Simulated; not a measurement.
Li2ICl, ordered on the rocksalt lattice (P4/mmm) with 4 atoms a cell, relaxed with r2SCAN, was run in a PAW code under altered settings. All numbers are computed, without spin polarisation but where a row says otherwise.

```
CELL_PARAMETERS angstrom
4.01949 0.00000 0.00000
0.00000 4.01949 0.00000
0.00000 0.00000 5.57452
ATOMIC_POSITIONS crystal
Cl 0.00000 0.00000 0.00000
Li 0.00000 0.00000 0.50000
I 0.50000 0.50000 0.50000
Li 0.50000 0.50000 0.00000
```

The base run's other keys:
```yaml
kpoints:
  mp_grid: { grid: [4, 4, 4] }
hamiltonian:
  xc: r2scan
scf:
  occupations: { method: fixed }
  n_extra_bands: 5
```

It takes 6 iterations with 2317 plane waves at 500 eV and 18 k points, and leaves a mean stress of +0.05 GPa. The gap over this mesh is 5.285 eV. It ran on 4 threads of Arm Neoverse N1, with other jobs on the host.

Outcomes, with energy and stress as changes against the base:

| setting | outcome | ΔF (meV/atom) | Δ mean stress (GPa) | gap on the mesh (eV) | iterations | wall time |
| --- | --- | --- | --- | --- | --- | --- |
| crystal.symmetry.detect: false | converged | 0.0 | 0.00 | 5.285 | 6 | 7.8 s |
| basis.ecutwfc: 250 | converged, warned | +291 | -0.04 | 5.287 | 6 | 1.7 s |
| hamiltonian.pseudopotentials: nc (cutoff then 1230 eV) | converged | – | -0.01 | 5.287 | 8 | 11 s |
| scf.occupations: fermi_dirac 0.05 | converged | 0.0 | 0.00 | 5.285 | 6 | 3.2 s |
| scf.convergence.dr2_threshold: 1e-12 | converged | 0.0 | 0.00 | 5.285 | 9 | 3.9 s |
| scf.mixing.beta: 1.0 | converged | 0.0 | 0.00 | 5.285 | 6 | 3.2 s |
| scf.mixing.ndim: 1 | converged | 0.0 | 0.00 | 5.285 | 17 | 5 s |
| basis.ecutwfc: 900 | converged | -0.9 | 0.00 | 5.285 | 6 | 6 s |
| kpoints.mp_grid.grid: [8, 8, 1] | converged | -61 | -1.13 | 5.497 | 6 | 3 s |
| kpoints.mp_grid.grid: [3, 3, 3] | converged | +11.0 | +0.21 | 5.505 | 6 | 2.1 s |
| scf.mixing.preconditioner: none | converged | 0.0 | 0.00 | 5.285 | 6 | 3.3 s |
| kpoints.mp_grid.grid: [5, 5, 5] | converged | -1.8 | -0.04 | 5.498 | 6 | 3.2 s |
| basis.ecutwfc: 0 | refused | – | – | – | – | 0.18 s |
| kpoints.mp_grid.grid: [0, 4, 4] | refused | – | – | – | – | 0.19 s |

A dash marks a value that wasn't obtained or can't be compared. Stress is positive in compression. The base took 3.3 s.

- basis.ecutwfc: 250. 815 plane waves in place of 2317. The free energy moves by +291 meV an atom, the mean stress by -0.04 GPa and the gap on the mesh by +0.002 eV (to 5.287). The basis is too small: these are errors of the cutoff. Warned: cutoff below recommended.
- kpoints.mp_grid.grid: [8, 8, 1]. The free energy moves by -61 meV an atom, the mean stress by -1.13 GPa and the gap on the mesh by +0.212 eV (to 5.497). The gap changes mostly because other points are sampled; a mesh that misses a band edge overestimates it. The mesh is too coarse.
- kpoints.mp_grid.grid: [3, 3, 3]. The free energy moves by +11.0 meV an atom, the mean stress by +0.21 GPa and the gap on the mesh by +0.220 eV (to 5.505). The gap changes mostly because other points are sampled; a mesh that misses a band edge overestimates it. The mesh is too coarse.
- kpoints.mp_grid.grid: [5, 5, 5]. The free energy moves by -1.8 meV an atom, the mean stress by -0.04 GPa and the gap on the mesh by +0.212 eV (to 5.498). The gap changes mostly because other points are sampled; a mesh that misses a band edge overestimates it. The difference shows how far the base mesh is converged.
- basis.ecutwfc: 0. The input is refused before any iteration. Error: invalid value for `basis.ecutwfc`: must be finite and > 0; got 0 eV
- kpoints.mp_grid.grid: [0, 4, 4]. The program doesn't start. Error: invalid value for `kpoints.mp_grid.grid`: each dimension must be in 1..=255

Within 1 meV an atom, 0.1 GPa and 0.005 eV of the base stay: crystal.symmetry.detect: false; scf.occupations: fermi_dirac 0.05; scf.convergence.dr2_threshold: 1e-12; scf.mixing.beta: 1.0; scf.mixing.ndim: 1; basis.ecutwfc: 900; scf.mixing.preconditioner: none.

Spin-orbit coupling is left out, which matters wherever the heavy atoms make up the band edges.
